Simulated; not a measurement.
## Is this Al2C3 stable against decomposition?

Computed with DFT PBE, scalar-relativistic, plane waves, PAW. All cells share a 420 eV cutoff and Γ-centred k meshes spaced at most about 0.3 Å⁻¹ (about 0.25 or finer for metals, 2π included). No spin polarisation.

The zero of energy is the elements' standard structures at the same level; no fitted shifts are applied.

Temperature and zero-point effects are left out. No dispersion correction is applied, so the spacing and binding between layers, chains or molecules are poorly described (Al2C3 P-6m2). The reference form of C is held partly by dispersion forces, which this level lacks.

The competitors are the elements and 1 reference phase of this chemical system (from databases or known types: Al4C3), relaxed at the same level; other known phases may be missing.

The candidate was reached from: random cell.

```cif
data_structure
_symmetry_space_group_name_H-M 'P-6m2'
_symmetry_Int_Tables_number 187
_cell_length_a 2.5607
_cell_length_b 2.5607
_cell_length_c 11.2959
_cell_angle_alpha 90.000
_cell_angle_beta 90.000
_cell_angle_gamma 120.000
_cell_volume 64.15
loop_
_atom_site_label
_atom_site_type_symbol
_atom_site_symmetry_multiplicity
_atom_site_Wyckoff_symbol
_atom_site_fract_x
_atom_site_fract_y
_atom_site_fract_z
_atom_site_occupancy
Al1 Al 2 i 0.66667 0.33333 0.32525 1
C1 C 1 c 0.33333 0.66667 0.00000 1
C2 C 1 e 0.66667 0.33333 0.00000 1
C3 C 1 f 0.66667 0.33333 0.50000 1
```

The lowest competing mixture at this composition:

| phase | space group | source | share of atoms | ΔE_f (eV/atom) |
| --- | --- | --- | --- | --- |
| C | - | element | 0.3000 | -0.0002 |
| Al4C3 | R-3m (No. 166) | COD | 0.7000 | -0.089 |

The lowest database cell of C (-0.0002) lies slightly below the reference, hence the non-zero entry.

**Question.** What are the hull's energy here, the candidate's formation energy and its margin?

**Answer.** The hull lies at -0.062 eV/atom, the weighted sum of the last column. The candidate has 0.849 eV/atom, which is 0.91 eV/atom above it. The candidate matches no cell in the subsets of the Crystallography Open Database and the Materials Project at hand. A phase this far over the hull is unlikely to be made. Shaken at random and relaxed again it fell by 0.47 eV/atom, so it probably isn't a firm minimum. It holds C–C nets (shortest 1.48 Å).
